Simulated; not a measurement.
Relaxed candidate structures of Bi$_{2}$Te$_{3}$:

A. P-6m2 (No. 187), hP5; a = 5.684 Å, b = 5.684 Å, c = 6.337 Å, α = 90.00°, β = 90.00°, γ = 120.00°; Bi 1a (0.000, 0.000, 0.000); Bi 1b (0.000, 0.000, 0.500); Te 1e (0.667, 0.333, 0.000); Te 1f (0.667, 0.333, 0.500); Te 1d (0.333, 0.667, 0.500)

B. P4/mbm (No. 127), tP10; a = b = 8.945 Å, c = 4.257 Å, α = β = γ = 90.00°; Te 2a (0.000, 0.000, 0.000); Te 4h (0.139, 0.361, 0.500); Bi 4g (0.301, 0.199, 0.000)

C. R-3m, hexagonal axes (No. 166), hR5, AFLOW prototype A2B3_hR5_166_c_ac (C33, as in Bi2Te3); a = 4.420 Å, b = 4.420 Å, c = 32.315 Å, α = 90.00°, β = 90.00°, γ = 120.00°; Bi 6c (0.000, 0.000, 0.397); Te 3a (0.000, 0.000, 0.000); Te 6c (0.000, 0.000, 0.217)

D. Cmmm (No. 65), oS10; a = 7.6778 Å, b = 11.4963 Å, c = 5.0744 Å, α = 90.00°, β = 90.00°, γ = 90.00°; Bi 4g (0.256, 0.000, 0.000); Te 2c (0.000, 0.500, 0.500); Te 4i (0.000, 0.186, 0.000)

### Question
Put the candidates in order of energy per atom, lowest first, for r2SCAN (plane waves to 500 eV, PAW, scalar-relativistic).

### Answer
C (reference, the lowest of the structures calculated here), B (+0.24 eV/atom), D (+0.30 eV/atom), A (+0.43 eV/atom)

### Question
Give each candidate's band gap.

### Answer
No gap: A, B, D. C: 0.87 eV (no spin-orbit coupling).

3 runs with a doubtful electronic state, a coarser numerical grid, an end not at rest or a source that can't be used are left out. Each run could gain symmetry but not lose that of its start, so entries can be saddle points. From databases, or of a type measured for this composition: R-3m, hR5, AFLOW prototype A2B3_hR5_166_c_ac (C33, as in Bi2Te3); the others are generated cells (placed on structure types, drawn at random, substituted or restacked) that were not matched to a known phase here. Energies are at zero temperature and pressure, without zero-point motion. No spin polarisation in the result. Without spin-orbit coupling the bands of the heavy element are not split, so the gap can be far off.
